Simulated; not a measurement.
input.yaml:

```yaml
crystal:
  lattice:
    - [-2.1446225317, 2.1446225317, 9.6214023539]
    - [2.1446225317, -2.1446225317, 9.6214023539]
    - [2.1446225317, 2.1446225317, -9.6214023539]
  atoms:
    - { symbol: Si, position: [0.5, 0.0, 0.5] }
    - { symbol: Si, position: [0.0, 0.5, 0.5] }
    - { symbol: Te, position: [0.31148212, 0.31148212, 0.0] }
    - { symbol: Te, position: [0.68851788, 0.68851788, 0.0] }
    - { symbol: Th, position: [0.11986325, 0.11986325, 0.0] }
    - { symbol: Th, position: [0.88013675, 0.88013675, 0.0] }
basis:
  ecutwfc: 420
  ecutrho_ratio: 4
kpoints:
  mp_grid: { grid: [6, 6, 6] }
hamiltonian:
  xc: pbesol
scf:
  occupations: { method: gaussian, width: 0.05 }
output:
  forces: true
  stress: true
  eigenvalues: true
```

Launched as:
```sh
dft run input.yaml --threads 8 --pin off --max-ram 12288MiB --backend cpu --events-out ev --progress --plain --runs-dir out
```

The chain of runs began from a structure of the Materials Project database, expanded in volume; all values here are this work's own. Such entries can be computed or ordered models and not known phases.

Output, machine lines left out:

```
Pseudopotentials: kind: paw
Pseudopotential: Si, paw, valence charge 4, recommended cutoff 420 eV (normal), Si.paw
Pseudopotential: Te, paw, valence charge 16, recommended cutoff 420 eV (normal), Te.paw
Pseudopotential: Th, paw, valence charge 12, recommended cutoff 420 eV (normal), Th.paw
Crystal: 6 atoms, lattice volume = 177.011 Å³
Basis set: ecut = 420 eV, 3457 PW (Γ), FFT grids on a1+a3, a2+a3, a3, exchange–correlation on 60×60×144 points (8 copies of the dense FFT grid, shifted against one another)
Bands: 39, of which v1, the nominal top of the filled ones, is band 32 counted from 1 (31 counted from 0)
Symmetry: 16 space group operations
Space group: I4/mmm (ITA 139), of the structure as read, at distance tolerance 5.6e-5 Å
k-points: 30 of 216
Initial density: superposition of atomic densities (neutral atoms: chi_scale 0, normalization atom), corrected by the library's trained network
Initial wavefunctions: pseudopotential atomic-orbital guess
Functional: x = pbesol(κ = 0.804, μ = 0.12346), c = pbesol(β = 0.046)
```

SCF trace (energy estimate counted from the last row):
```tsv
iteration	ΔE (eV)	density residual (eV)
1	-0.013	1.53e-1
2	7.4e-04	2.73e-2
3	1.2e-04	5.95e-4
4	-1.5e-05	6.41e-5
5	1.0e-06	7.27e-6
6	0.000	8.68e-7
7	0.000	2.74e-8
```

```
SCF 1 converged in 7 iterations: F = -41163.092654 eV  dr2 = 2.74e-8
SCF converged after 7 iterations
Free energy (F): -41163.092654 eV
E sigma→0 (E₀):  -41163.092345 eV
Entropy (-TS):   -0.000618 eV (-0.103 meV/atom)
Fermi energy:    10.241077 eV
--- Per-component energies (eV) ---
  E_band       = -558.891884
  E_kinetic    = 878.757296
  E_local      = -4109.661595  (includes V_loc(G=0)·N_el)
  E_nonlocal   = -246.103065
  E_hartree    = 2215.590679
  E_xc         = -1123.766973
  E_vxc        = -651.981160  (∫ρ·V_xc dr)
  E_paw        = -33914.485263  (= ΣΔE_a)
  E_vpaw       = -861.081413  (= ΣTr[D̂ρ^β])
  E_aug_tail   = -0.000347  (compensation charges beyond the density's cutoff)
  E_ewald      = -4864.510178
  E_core_change = 1.087409  (= ΣΔE_core)
  E_smearing   = -0.000618  (= −TS)
--- Forces (eV/Å), atoms counted from 1 ---
  atom   1  Si     0.00000000     0.00000000     0.00000000
  atom   2  Si     0.00000000     0.00000000     0.00000000
  atom   3  Te     0.00000000     0.00000000     0.24823337
  atom   4  Te     0.00000000     0.00000000    -0.24823337
  atom   5  Th     0.00000000     0.00000000    -0.18715128
  atom   6  Th     0.00000000     0.00000000     0.18715128
--- Stress (GPa, compression-positive) ---
       -9.177040       0.000000       0.000000
        0.000000      -9.177040       0.000000
        0.000000       0.000000      -8.608599
  P = ⅓ Tr σ = -8.9876 GPa (-89.876 kbar)
```

In short (PBEsol): pressure -9.0 GPa, gap on the mesh zero (metallic), largest force component 0.248 eV/Å.

Absolute energies hang on the potentials; compare differences alone.

For elements this heavy, spin–orbit coupling would shift levels and gaps; it isn't included here. The k-mesh is coarse, so small energy differences aren't converged.

Timing: the PBEsol single point behind this (6 atoms in its input) needed 2.6 s of wall time on 8 threads (processor not recorded). The program was a development build.
